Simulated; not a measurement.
A geometry of BaF$_{2}$ away from equilibrium: step 10 of the relaxation of a relaxed BaF2 cell with one F and one Ba atom exchanged in a cell of 6 atoms. Method: PBEsol (plane waves to 420 eV, PAW, scalar-relativistic). Γ-centred k-mesh 7×7×7 on the run's cell (coarser than for final values), Fermi–Dirac smearing 0.05 eV.

```yaml
crystal:
  lattice:
    - [-0.13153, 6.19291, 6.19291]
    - [3.03069, 0.00000, 3.03069]
    - [3.03069, 3.03069, 0.00000]
  atoms:
    - { symbol: F, position: [0.14388, 0.90408, 0.90408] }
    - { symbol: Ba, position: [0.32813, 0.11458, 0.11458] }
    - { symbol: F, position: [0.99902, 0.33399, 0.33399] }
    - { symbol: Ba, position: [0.81717, 0.12189, 0.12189] }
    - { symbol: F, position: [0.49555, 0.66963, 0.66963] }
    - { symbol: F, position: [0.71625, 0.85583, 0.85583] }
```

Task: Give the Cartesian forces on all atoms (eV/Å).

Result: 
```tsv
atom	Fx	Fy	Fz
F1	-0.69	0.69	0.69
Ba2	-0.06	0.06	0.06
F3	0.62	-0.62	-0.62
Ba4	0.04	-0.04	-0.04
F5	-0.03	0.03	0.03
F6	0.11	-0.11	-0.11
```

Task: What is the pressure?

Result: -0.3 GPa, compression positive.

Task: How much energy per atom can still be gained by relaxing?

Result: 0.05 eV/atom; the path ends in R3m (No. 160).

No spin polarisation in the result.

The run could not lose the symmetry of its start.

The runs began from a structure in Materials Project; this end point is another cell, not compared with measured phases.
